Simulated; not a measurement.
CdCO₃ in space group R-3c (No. 167; Cd on 6b, C on 6a, O on 18e), PBE in a plane-wave PAW code. The conduction-band minimum lies at Γ, with 1 equivalent valley. Second derivatives d²E/dk² of the lowest band at one valley (eV·Å²), along Cartesian directions:

```tsv
direction	d²E/dk²
[100]	17.69
[010]	17.69
[001]	4.878
[110]	17.69
[101]	11.29
[011]	11.29
```

Q: Find the principal effective masses, the density-of-states mass and the conductivity mass.

A: Off-diagonal terms follow from H_xy = H[110] − (H_xx + H_yy)/2, and m*/mₑ = 7.620 eV·Å² over each eigenvalue: 0.43, 0.43, 1.6. One valley's DOS mass (m₁m₂m₃)^(1/3) = 0.66, conductivity mass 3/(Σ 1/mᵢ) = 0.57 mₑ.

Q: What effective density of states Nc follows at 300 K for parabolic valleys?

A: Nc = 2.509e19 × 1 × (0.66)^(3/2) ≈ 1.3e19 cm⁻³.

The workflow started from an entry of the Crystallography Open Database (COD). Its standing as an ambient phase is unchecked. The cell was relaxed with PBE under the symmetry of its start; whether a distortion lowers the energy is not shown. Scalar-relativistic: spin–orbit coupling is off unless named, which matters more the heavier the elements.

Potentials: the later of the program's two PAW sets.

Edges and masses are those of Kohn–Sham bands, whose gap is no quasiparticle gap.
